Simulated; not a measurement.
# ZnCdO₂ (Cmmm) at 3 levels of theory

One geometry, relaxed with PBE; plane waves with PAW potentials, scalar-relativistic. No spin polarisation. Gaps are the least over mesh and band path; pressure is positive in compression.

```cif
data_structure
_symmetry_space_group_name_H-M 'Cmmm'
_symmetry_Int_Tables_number 65
_cell_length_a 8.0417
_cell_length_b 8.8155
_cell_length_c 3.4171
_cell_angle_alpha 90.000
_cell_angle_beta 90.000
_cell_angle_gamma 90.000
_cell_volume 242.24
loop_
_atom_site_label
_atom_site_type_symbol
_atom_site_symmetry_multiplicity
_atom_site_Wyckoff_symbol
_atom_site_fract_x
_atom_site_fract_y
_atom_site_fract_z
_atom_site_occupancy
Zn1 Zn 4 h 0.82217 0.00000 0.50000 1
Cd1 Cd 4 i 0.50000 0.18527 0.00000 1
O1 O 4 j 0.50000 0.33775 0.50000 1
O2 O 4 g 0.30543 0.00000 0.00000 1
```

```json
{"level": "PBE", "cutoff (eV)": "420", "k mesh": "6×6×10", "gap (eV)": "0.11", "pressure (GPa)": "0.0"}
```

Question: What comes out on the same cell with r2SCAN, PBEsol?

Answer:
```tsv
level	cutoff (eV)	k mesh	gap (eV)	pressure (GPa)
r2SCAN	500	6×6×10	0.45	-4.4
PBEsol	420	6×6×10	0.02	-4.9
```

The structure comes from a generated guess; another structure or a mixture of phases may lie lower.

Wall times with 8 atoms in the input, where recorded: PBE cell relaxation, 1.9 min; PBE single point, 3.4 min; PBEsol single point, 3.4 min; r2SCAN single point, 5.3 min. They ran on one thread of Intel Xeon Platinum 8259CL (Skylake/Cascade Lake). The times give a sense of scale, and aren't a controlled comparison. The hosts were shared, and the program was a development build.
